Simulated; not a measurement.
This cell was written in a non-standard basis with a shifted origin.

```yaml
crystal:
  lattice:
    - [0.00000, 0.00000, 3.27622]
    - [5.51039, -5.51039, 3.27622]
    - [5.51039, 0.00000, 0.00000]
  atoms:
    - { symbol: Mg, position: [0.46521, 0.98553, 0.26633] }
    - { symbol: Mg, position: [0.10625, 0.84449, 0.90737] }
    - { symbol: Mg, position: [0.46521, 0.48553, 0.90737] }
    - { symbol: Mg, position: [0.10625, 0.34449, 0.54842] }
    - { symbol: O, position: [0.46914, 0.48159, 0.27420] }
    - { symbol: O, position: [0.10231, 0.84842, 0.54054] }
    - { symbol: O, position: [0.10231, 0.34842, 0.90737] }
    - { symbol: O, position: [0.46914, 0.98159, 0.90737] }
```

Question: What is the symmetry of this crystal? Give space group, standard cell and sites.

Answer: Tetragonal, point group 4/mmm, Pearson symbol tP8; the primitive cell holds 8 atoms. Sites, in one of the equivalent choices of origin:

Space group P4₂/mnm (No. 136); a = b = 5.510 Å, c = 3.276 Å, α = β = γ = 90.00°

| atom | site | symmetry | x | y | z |
|---|---|---|---|---|---|
| Mg | 4g | m.2m | 0.1795 | 0.1795 | 0.5000 |
| O | 4f | m.2m | 0.3166 | 0.3166 | 0.0000 |

The structure was relaxed: PBEsol, not spin-polarised, no dispersion term. This is a model phase: the elements were set into a structure type, and it need not exist. Worked out with spglib and pymatgen to 0.01 Å.
